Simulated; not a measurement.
Here is the system:

TiO₂:
```cif
data_O8Ti4
_chemical_formula_sum 'Ti4 O8'
_space_group_name_H-M_alt 'Pnma'
_space_group_IT_number 62
_space_group_name_Hall '-P 2ac 2n'
_cell_length_a 5.84892
_cell_length_b 3.67791
_cell_length_c 8.95332
_cell_angle_alpha 90.000
_cell_angle_beta 90.000
_cell_angle_gamma 90.000
loop_
_space_group_symop_operation_xyz
  'x, y, z'
  '-x, -y, -z'
  '-x+1/2, -y, z+1/2'
  'x+1/2, y, -z+1/2'
  'x+1/2, -y+1/2, -z+1/2'
  '-x+1/2, y+1/2, z+1/2'
  '-x, y+1/2, -z'
  'x, -y+1/2, z'
loop_
_atom_site_label
_atom_site_type_symbol
_atom_site_symmetry_multiplicity
_atom_site_Wyckoff_symbol
_atom_site_fract_x
_atom_site_fract_y
_atom_site_fract_z
_atom_site_occupancy
Ti1 Ti 4 c 0.00559 0.75000 0.36469 1
O1 O 4 c 0.04360 0.25000 0.41831 1
O2 O 4 c 0.24877 0.75000 0.23664 1
```

This is the LDA-relaxed structure.

### Question
All from DFT-LDA with PAW potentials, unless another level is named. Give the zero-point energy.

### Answer
74.3 meV/atom.

### Question
Predict the vibrational entropy at 300 K.

### Answer
18.5 J/(K·mol of atoms).

### Question
What about the highest zone-centre frequency (without LO–TO term)?

### Answer
1026 cm^-1.

The workflow started from a Materials Project entry (that database holds measured and hypothetical structures alike); the Crystallography Open Database files this formula in space group No. 62, but the cells were not matched. It is not the phase usual at ambient conditions (space group No. 61, 136, 141). The LDA relaxation kept the symmetry of its start; its stability against distortions is not shown here. No spin polarisation was allowed.

Potentials: the later of the program's two PAW sets.
